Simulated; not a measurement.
GaAs:
```cif
data_As2Ga2
_chemical_formula_sum 'Ga2 As2'
_space_group_name_H-M_alt 'P 1'
_space_group_IT_number 1
_cell_length_a 3.98828
_cell_length_b 3.98828
_cell_length_c 6.57284
_cell_angle_alpha 90.000
_cell_angle_beta 90.000
_cell_angle_gamma 120.000
loop_
_space_group_symop_operation_xyz
  'x, y, z'
loop_
_atom_site_label
_atom_site_type_symbol
_atom_site_fract_x
_atom_site_fract_y
_atom_site_fract_z
_atom_site_occupancy
Ga1 Ga 0.33333 0.66667 0.00002 1
Ga2 Ga 0.66667 0.33333 0.50002 1
As1 As 0.33333 0.66667 0.37398 1
As2 As 0.66667 0.33333 0.87398 1
```

Relaxed with PBEsol.

Question: Which orbitals make up the states near the band edges in PBEsol (plane waves, PAW)?

Answer: Top 1 eV of the valence band: As 4p 77 %, Ga 4p 20 %. Bottom 1 eV of the conduction band: Ga 4p 32 %, Ga 4s 26 %, As 4p 18 %, As 4s 17 %, outside the projected shells 7 %. Projections are on Löwdin-orthogonalised atomic valence shells; empty p or d shells of many metals are not among them.

Question: Tabulate the density of states.

Answer: States/eV per cell of 4 atoms, in 0.25 eV bins, energy from the valence-band maximum.

```tsv
E (eV)	total	As 4p	Ga 4p	Ga 4s
-7.85	0.00	0.00	0.00	0.00
-7.60	0.00	0.00	0.00	0.00
-7.35	0.00	0.00	0.00	0.00
-7.10	0.00	0.00	0.00	0.00
-6.85	2.51	1.08	0.12	1.24
-6.60	3.11	1.33	0.20	1.45
-6.35	1.82	0.78	0.14	0.75
-6.10	1.58	0.68	0.13	0.63
-5.85	1.43	0.62	0.12	0.54
-5.60	0.99	0.43	0.08	0.35
-5.35	0.80	0.35	0.07	0.27
-5.10	0.67	0.29	0.06	0.21
-4.85	0.54	0.24	0.05	0.16
-4.60	0.42	0.19	0.05	0.11
-4.35	0.74	0.37	0.20	0.11
-4.10	1.99	1.07	0.68	0.15
-3.85	1.55	0.84	0.50	0.13
-3.60	1.62	0.90	0.53	0.11
-3.35	2.03	1.16	0.68	0.11
-3.10	2.15	1.26	0.71	0.10
-2.85	2.49	1.50	0.81	0.10
-2.60	2.49	1.55	0.79	0.08
-2.35	3.19	2.02	1.01	0.08
-2.10	3.13	2.03	0.95	0.07
-1.85	3.95	2.65	1.16	0.06
-1.60	2.81	1.92	0.79	0.04
-1.35	2.23	1.57	0.59	0.03
-1.10	1.52	1.10	0.37	0.02
-0.85	1.01	0.76	0.23	0.01
-0.60	0.72	0.56	0.14	0.00
-0.35	0.41	0.33	0.07	0.00
-0.10	0.12	0.10	0.02	0.00
0.15	0.00	0.00	0.00	0.00
0.40	0.00	0.00	0.00	0.00
0.65	0.00	0.00	0.00	0.00
0.90	0.03	0.00	0.00	0.01
1.15	0.46	0.08	0.15	0.12
1.40	1.20	0.24	0.39	0.30
1.65	1.88	0.41	0.60	0.47
1.90	2.65	0.62	0.83	0.66
2.15	2.54	0.64	0.77	0.61
2.40	2.74	0.76	0.84	0.60
2.65	2.12	0.64	0.64	0.44
2.90	1.13	0.37	0.31	0.24
3.15	1.32	0.41	0.43	0.22
3.40	2.06	0.49	0.98	0.21
3.65	4.15	0.98	1.98	0.35
3.90	2.36	0.59	1.12	0.20
4.15	2.67	0.67	1.34	0.20
4.40	2.99	0.73	1.53	0.18
4.65	2.31	0.57	1.18	0.13
4.90	2.58	0.61	1.24	0.14
5.15	3.19	0.75	1.53	0.16
```

Space group P6_3mc (wurtzite). The first step of the workflow began from a Materials Project structure, measured or hypothetical; the Crystallography Open Database copy checked does not list it. It is not the phase usual at ambient conditions (space group No. 216). Symmetry was held in the PBEsol relaxation; its stability against distortions is not shown here. Spin–orbit coupling is left out wherever it is not named.

Potentials: the later of the program's two PAW sets.
